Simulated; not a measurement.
Input file for the program:

Input:
```yaml
crystal:
  lattice:
    - [0.0, 2.418990266, 2.418990266]
    - [2.418990266, 0.0, 2.418990266]
    - [2.418990266, 2.418990266, 0.0]
  atoms:
    - { symbol: S, position: [0.75, 0.75, 0.75] }
    - { symbol: Be, position: [0.0, 0.0, 0.0] }
kpoints:
  mp_grid: { grid: [10, 10, 10] }
  band_path:
    path:
      - [[0.0, 0.0, 0.0], [0.5, 0.0, 0.5], [0.625, 0.25, 0.625]]  # Γ-X-U
      - [[0.375, 0.375, 0.75], [0.0, 0.0, 0.0], [0.5, 0.5, 0.5], [0.5, 0.25, 0.75], [0.5, 0.0, 0.5]]  # K-Γ-L-W-X
      - [VBM, CBM]
    npoints: 18
basis: { xc_grid: 2 }
hamiltonian:
  xc: pbesol
  pseudopotentials: { kind: paw }
scf:
  n_extra_bands: 8
  convergence: { dr2_threshold: 0.0000000001 }
  occupations: { method: fixed }
checkpoint: { write: static.run }
output:
  forces: true
  stress: true
  eigenvalues: true
  cutoff_correction: 700 eV
  dos:
    e_range: [-15.0, 12.0]
    de: 0.05
    nscf_kmesh: { grid: [15, 15, 15] }
    projected: { site_lists: { cell: [Be, S] } }
```

Output (shortened):

```
Pseudopotential: S, paw, valence charge 6
Pseudopotential: Be, paw, valence charge 2
Functional definition: PBEsol
Crystal: 2 atoms, lattice volume = 28.310 Å³
Basis set: ecut = 420 eV, 537 PW (Γ), exchange–correlation on 48×48×48 points (8 copies of the dense FFT grid, shifted against one another)
Bands: 12, of which v1, the nominal top of the filled ones, is band 4 counted from 1 (3 counted from 0)
Symmetry: 24 space group operations
Space group: F-43m (ITA 216), of the structure as read, at distance tolerance 3.0e-5 Å
k-points: 47 of 1000 (time reversal used)
SCF iter   1: F=—  HF=-977.445498 eV  |F-HF|=—  |Δ(HF+E_count)|=         —  Δρ=3.48e-3  dr2=4.68e-3  ethr=1.77e-3  ⟨swp⟩=4.4  Hψ=3227  notcnv=0  defer=268
preconditioner: auto → none
SCF iter   2: F=—  HF=-977.444049 eV  |F-HF|=—  |Δ(HF+E_count)|=   1.45e-3  Δρ=1.19e-3  dr2=4.42e-4  ethr=5.85e-5  ⟨swp⟩=2.0  Hψ=1041  notcnv=0  defer=276
SCF iter   3: F=—  HF=-977.444112 eV  |F-HF|=—  |Δ(HF+E_count)|=   6.28e-5  Δρ=2.64e-4  dr2=1.32e-5  ethr=5.52e-6  ⟨swp⟩=3.0  Hψ=691  notcnv=0  defer=275
SCF iter   4: F=—  HF=-977.444142 eV  |F-HF|=—  |Δ(HF+E_count)|=   2.95e-5  Δρ=3.96e-5  dr2=2.09e-7  ethr=1.65e-7  ⟨swp⟩=1.9  Hψ=509  notcnv=0  defer=151
SCF iter   5: F=—  HF=-977.444142 eV  |F-HF|=—  |Δ(HF+E_count)|=   5.97e-7  Δρ=3.10e-6  dr2=1.36e-9  ethr=2.62e-9  ⟨swp⟩=2.5  Hψ=589  notcnv=0  defer=151
SCF iter   6: F=-977.444142 eV  HF=-977.444142 eV  |F-HF|=5.06e-11  |Δ(HF+E_count)|=  7.52e-10  Δρ=4.36e-7  dr2=8.09e-11  ethr=1.25e-12  ⟨swp⟩=9.5  Hψ=3380  notcnv=0
SCF 1 converged in 6 iterations: F = -977.444142 eV  dr2 = 8.09e-11
NSCF: frozen V_eff on 16 k-points
NSCF: frozen V_eff on 16 k-points
NSCF: frozen V_eff on 16 k-points
NSCF: frozen V_eff on 5 k-points
NSCF: frozen V_eff on 5 k-points
NSCF: frozen V_eff on 11 k-points
NSCF: frozen V_eff on 9 k-points
NSCF: frozen V_eff on 5 k-points
NSCF: frozen V_eff on 11 k-points
NSCF: frozen V_eff on 4 k-points
NSCF: frozen V_eff on 6 k-points
NSCF: frozen V_eff on 4 k-points
NSCF: frozen V_eff on 6 k-points
NSCF: frozen V_eff on 4 k-points
NSCF: frozen V_eff on 6 k-points
NSCF: frozen V_eff on 4 k-points
NSCF: frozen V_eff on 4 k-points
NSCF: frozen V_eff on 2 k-points
NSCF: frozen V_eff on 129 k-points
NSCF: frozen V_eff on 120 k-points
SCF converged after 6 iterations
Free energy (F): -977.444142 eV
Harris-Foulkes:  -977.444142 eV  (|F-HF|=5.06e-11)
Internal energy: -977.444142 eV  (E = F + TS)
E sigma→0 (E₀):  -977.444142 eV
Estimated correction to a cutoff of 700 eV: -0.000425 eV
Fermi energy:    5.387458 eV
--- Per-component energies (eV) ---
  E_band       = 1.451380
  E_kinetic    = 128.173881
  E_local      = -114.317132  (includes V_loc(G=0)·N_el)
  E_nonlocal   = 32.929152
  E_hartree    = 34.916839
  E_xc         = -116.169419
  E_vxc        = -108.783412  (∫ρ·V_xc dr)
  E_paw        = -641.481197  (= ΣΔE_a)
  E_vpaw       = -6.384880  (= ΣTr[D̂ρ^β])
  E_aug_tail   = 0.000001  (compensation charges beyond the density's cutoff)
  E_ewald      = -301.567748
  E_core_change = 0.071481  (= ΣΔE_core)
  E_smearing   =  0.000000  (= −TS)
  E_closure    =  0.000000  (closes the sum)
  Σ components = -977.444142   (vs F -977.444142, Δ=0.00e0)
  [band-id]    e_kinetic+e_local+e_nonlocal+2·e_hartree+e_vxc+e_vpaw+e_augmentation_tail = 1.451288   (vs E_band 1.451380, Δ=-9.18e-5)
--- Forces (eV/Å), atoms counted from 1 ---
  atom   1  S      0.00000000     0.00000000     0.00000000
  atom   2  Be     0.00000000     0.00000000     0.00000000
  max |Σ_I F_I| component: 3.61e-16 eV/Å
--- Stress (GPa, compression-positive) ---
        0.000163       0.000000       0.000000
        0.000000       0.000163       0.000000
        0.000000       0.000000       0.000163
  P = ⅓ Tr σ = 0.0002 GPa (0.002 kbar)
--- Band table (eV; the first three rows and the last of 47) ---
  k-point 0: bands = ["-8.3760", "5.3875", "5.3875", "5.3875", "10.9666", "10.9666", "10.9666", "11.1554", "17.9849", "17.9849", "20.1384", "21.7653"]
  k-point 1: bands = ["-8.2597", "4.5423", "5.2513", "5.2513", "10.8938", "11.2098", "11.2098", "12.0798", "17.4797", "17.4797", "20.0144", "21.8158"]
  k-point 2: bands = ["-7.9270", "2.8725", "4.9429", "4.9429", "10.8583", "11.6950", "11.6950", "13.7585", "16.9876", "16.9876", "19.6253", "22.3779"]
  k-point 46: bands = ["-6.1142", "0.8842", "1.6556", "2.0076", "11.0585", "12.5672", "14.4808", "15.0302", "19.5983", "19.7963", "22.2166", "23.7449"]
```

Cost: about 8 core-seconds (a rough figure) on shared cores.

The cell was relaxed with PBEsol under the symmetry of its start.

Potentials: the later of the program's two PAW sets.

The program is a plane-wave DFT code.
